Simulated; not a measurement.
Data:

TaNO:
```
TaNO
1.0
    5.00417     0.00000     0.00000
    0.00000     5.06219     0.00000
   -0.88165     0.00000     5.14693
Ta N O
4 4 4
Direct
  0.29364   0.45409   0.71619
  0.70636   0.54591   0.28381
  0.70636   0.95409   0.78381
  0.29364   0.04591   0.21619
  0.44374   0.74405   0.97892
  0.55626   0.25595   0.02108
  0.55626   0.24405   0.52108
  0.44374   0.75595   0.47892
  0.06211   0.32512   0.34753
  0.93789   0.67488   0.65247
  0.93789   0.82512   0.15247
  0.06211   0.17488   0.84753
```

This is the PBE-relaxed structure. x, y and z are the axes in which the lattice vectors are written.

### Question
All from DFT-PBE with PAW potentials, unless another level is named. Give the formation energy from the elements (no fitted shifts).

### Answer
-1894 meV/atom.

### Question
What about the smallest direct gap on the standard path?

### Answer
2.19 eV.

### Question
Give the band gap.

### Answer
1.96 eV (indirect).

### Question
Predict the valence-band maximum.

### Answer
on the Γ–Z line, 64 % of the way from Γ (k = 0.000, 0.318, 0.000 in fractions of the reciprocal vectors).

Space group P2_1/c. The first step of the workflow began from a Materials Project structure, measured or hypothetical; the Crystallography Open Database files this formula in space group No. 14, but the cells were not matched. Its standing as an ambient phase is unchecked. The cell was relaxed with PBE under the symmetry of its start; whether a distortion lowers the energy is not shown. The run is not spin-polarised. The references are the lowest solids computed at this level, not always the standard phases (solids in place of the gases). Spin–orbit coupling is left out wherever it is not named.

Potentials: the later of the program's two PAW sets.
